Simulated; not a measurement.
**Stress against strain in LaHg**

```yaml
crystal:
  lattice:
    - [3.83700, 0.00000, 0.00000]
    - [0.00000, 3.83700, 0.00000]
    - [0.00000, 0.00000, 3.83700]
  atoms:
    - { symbol: La, position: [0.50000, 0.50000, 0.50000] }
    - { symbol: Hg, position: [0.00000, 0.00000, 0.00000] }
```

Atoms are numbered in the order listed.

The cell is COD entry 1523850, as deposited and not checked against the literature; nothing was relaxed.

Spin–orbit coupling is left out, though it moves levels of the heavy atoms by tenths of an eV or more.

Method: DFT, LDA, all-electron LAPW, scalar-relativistic.

The runs use a Γ-centred 11×11×11 k mesh, Fermi–Dirac smearing of 0.08 eV, basis error target 1 meV/atom, no spin polarisation.

The strain is applied along the Cartesian axes of the cell as listed (the other components stay zero). Fractional coordinates are held (clamped ions).

σ is the change of stress from the unstrained cell, whose pressure is -1.88 GPa (positive in compression); in σ tension is positive, so slopes are stress–strain coefficients at that pressure. In a metal the k mesh adds noise.

Only quantities that a quadratic follows smoothly over the whole series are listed; rougher ones are left out.

```csv
εxx = εyy,σzz (GPa),σxx (GPa)
-0.0200,-2.22,-2.53
0.0000,0.00,0.00
0.0100,0.93,1.10
0.0200,1.75,2.11
```

Task: Fit the series and read off the stiffness at zero strain.

Result: Least-squares fits y = p0 + p1 x + p2 x² to the rows give σzz (GPa): p1 = 99.2, p2 = -580; σxx (GPa): p1 = 116, p2 = -520. So 2 C12 = 99 GPa and C11 + C12 = 116 GPa.

Task: One run, at εxx = εyy = -0.0100, is withheld. Predict its row.

Result: The fits give -1.05, -1.21; the run gave -1.05, -1.21.

Run times: 5 timed runs behind this (inputs of 2 atoms) took 26 to 44 s of wall time each (median 39 s), on one thread of Arm Neoverse V2 or Intel Xeon Platinum 8375C (Ice Lake). Launch command: `dft run input.yaml --threads 1 --pin off --max-ram 3072MiB --backend cpu --events-out ev --progress --plain --runs-dir out`. The hosts were shared, so the times are rough. The program was a development build.
